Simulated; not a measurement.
**Fields on a plane of CsHgCl3 (cubic perovskite)**

```yaml
crystal:
  lattice:
    - [5.39739, 0.00000, 0.00000]
    - [0.00000, 5.39739, 0.00000]
    - [0.00000, 0.00000, 5.39739]
  atoms:
    - { symbol: Cs, position: [0.00000, 0.00000, 0.00000] }
    - { symbol: Hg, position: [0.50000, 0.50000, 0.50000] }
    - { symbol: Cl, position: [0.00000, 0.50000, 0.50000] }
    - { symbol: Cl, position: [0.50000, 0.00000, 0.50000] }
    - { symbol: Cl, position: [0.50000, 0.50000, 0.00000] }
```

The slice is a {110} plane (indices of the conventional cell) through the point (0.500, 0.000, 0.500) (fractional), spanned by u = [100] and v = [011] in vectors of this cell: u (5.40 Å) and v (7.63 Å, at 90° to u). It covers one period; positions are fractions (u, v).

Atoms on it: Cl at (0.00, 0.00); Cl at (0.00, 0.50).

Level of theory: PBE (plane waves to 420 eV, PAW, scalar-relativistic). k mesh 9×9×9. Inside the PAW spheres the values are not all-electron values, and peaks at nuclei hang on which shells count as valence. CsHgCl3 was relaxed with its symmetry unable to fall. Spin-orbit coupling is left out, though Hg is heavy.

```
|@@@@@@%%**++--::::::::--++**%%@@@@|
|@@@@%%##**==------------==**##%%@@|
|%%%%##**++==------------==++**##%%|
|##****++====--========--====++****|
|++++++====--============--====++++|
|++++====----============----====++|
|++++++====--============--====++++|
|##****++====--========--====++****|
|%%%%##**++==------------==++**##%%|
|@@@@%%##**==------------==**##%%@@|
|@@@@@@%%**++--::::::::--++**%%@@@@|
|  @@@@%%##++==::::::::==++##%%@@@@|
|@@@@@@%%**++--::::::::--++**%%@@@@|
|@@@@%%##**==------------==**##%%@@|
|%%%%##**++==------------==++**##%%|
|##****++====--========--====++****|
|++++++====--============--====++++|
|++++====----============----====++|
|++++++====--============--====++++|
|##****++====--========--====++****|
|%%%%##**++==------------==++**##%%|
|@@@@%%##**==------------==**##%%@@|
|@@@@@@%%**++--::::::::--++**%%@@@@|
|  @@@@%%##++==::::::::==++##%%@@@@|
```
Scale: ten equal steps from -3.00 (start of ' ') to 0.24 (end of '@'), in the order ' .:-=+*#%@'. Values: log₁₀ of the valence density in e/Å³. The map has 17 points along u (two characters each, u = 0 at the left) and 24 along v (v = 0 in the bottom row). The scale is logarithmic, as a density can span decades between atoms and voids; values under 0.001 e/Å³ are set to 0.001.

```
|xxx %@@@@@@@@% xx|
|xxx+@@@@@@@@@@+xx|
|x +%@@@%%%%@@@%+ |
|##%@@@%%%%%%@@@%#|
|%@@@@%%%##%%%@@@@|
|@@@@@%%%##%%%@@@@|
|%@@@@%%%##%%%@@@@|
|##%@@@%%%%%%@@@%#|
|x +%@@@%%%%@@@%+ |
|xxx+@@@@@@@@@@+xx|
|xxx %@@@@@@@@% xx|
|xxxx%@@@@@@@@%xxx|
|xxx %@@@@@@@@% xx|
|xxx+@@@@@@@@@@+xx|
|x +%@@@%%%%@@@%+ |
|##%@@@%%%%%%@@@%#|
|%@@@@%%%##%%%@@@@|
|@@@@@%%%##%%%@@@@|
|%@@@@%%%##%%%@@@@|
|##%@@@%%%%%%@@@%#|
|x +%@@@%%%%@@@%+ |
|xxx+@@@@@@@@@@+xx|
|xxx %@@@@@@@@% xx|
|xxxx%@@@@@@@@%xxx|
```
Scale: ten equal steps from -0.97 (start of ' ') to 5.84 (end of '@'), in the order ' .:-=+*#%@'. Values: electrostatic potential energy of an electron, from the cell's mean, in eV. The map has 17 points along u (one character each, u = 0 at the left) and 24 along v (v = 0 in the bottom row). Points within 1 Å of a nucleus are blanked (x), as the pseudised field means little there. The zero, the cell's mean, hangs on the PAW cores.
